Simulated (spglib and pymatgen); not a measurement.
```cif
data_Ag4Cl24In4Rb8
_chemical_formula_sum 'Rb8 In4 Ag4 Cl24'
_space_group_name_H-M_alt 'Fm-3m'
_space_group_IT_number 225
_space_group_name_Hall '-F 4 2 3'
_cell_length_a 10.56572
_cell_length_b 10.56572
_cell_length_c 10.56572
_cell_angle_alpha 90.000
_cell_angle_beta 90.000
_cell_angle_gamma 90.000
loop_
_atom_site_label
_atom_site_type_symbol
_atom_site_symmetry_multiplicity
_atom_site_Wyckoff_symbol
_atom_site_fract_x
_atom_site_fract_y
_atom_site_fract_z
_atom_site_occupancy
Rb1 Rb 8 c 0.25000 0.25000 0.25000 1
In1 In 4 a 0.00000 0.00000 0.00000 1
Ag1 Ag 4 b 0.50000 0.50000 0.50000 1
Cl1 Cl 24 e 0.00000 0.00000 0.24202 1
```

Question: Which lines does a powder of this crystal give with Cu Kα radiation (λ = 1.54184 Å)?

Answer: Simulated powder pattern, Cu Kα, λ = 1.54184 Å (kinematic, ideal powder, no thermal factors, no anomalous dispersion; the 30 strongest lines at most, above 1 %, up to 2θ = 90°):

```csv
2θ (°),d (Å),I/Imax (%),hkl
16.78,5.283,19,(200)
23.82,3.736,100,(220)
29.28,3.050,9.8,(222)
33.94,2.641,71,(400)
38.09,2.363,8.4,(420)
41.89,2.157,46,(422)
48.76,1.868,47,(440)
51.93,1.761,3.9,(442)+(600)
54.96,1.671,21,(620)
57.89,1.593,2.9,(622)
60.73,1.525,16,(444)
63.49,1.465,1.7,(640)
66.19,1.412,23,(642)
71.42,1.321,7.1,(800)
73.98,1.281,1.9,(644)+(820)
76.50,1.245,11,(822)+(660)
79.00,1.212,1.2,(662)
81.48,1.181,20,(840)
83.94,1.153,1.3,(842)
86.39,1.126,5.8,(664)
```

Structure: Materials Project mp-1111634, relaxed with DFT. By spglib and pymatgen, symprec 0.01 Å.
